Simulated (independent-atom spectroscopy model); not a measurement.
Model calculation of the refractive index n = 1 − δ + i β from Henke atomic scattering factors, independent atoms; the tables cover 30 eV to 30 keV.

The intended calculation: In₄GeSb₂Te, density 5.308 g/cm³, photon energy 6930.3 eV.

**Question.** This was typed. What does the program do?

```yaml
formula: InGe2SbTe4
density: 5.308   # g/cm3
photon_energy: 6930.3   # eV
```

**Answer.** It runs and returns δ = 1.887e-05, β = 2.602e-06. The atom counts were typed in reverse order, InGe₂SbTe₄ for In₄GeSb₂Te. The sound input gives δ = 1.927e-05 and β = 2.533e-06.
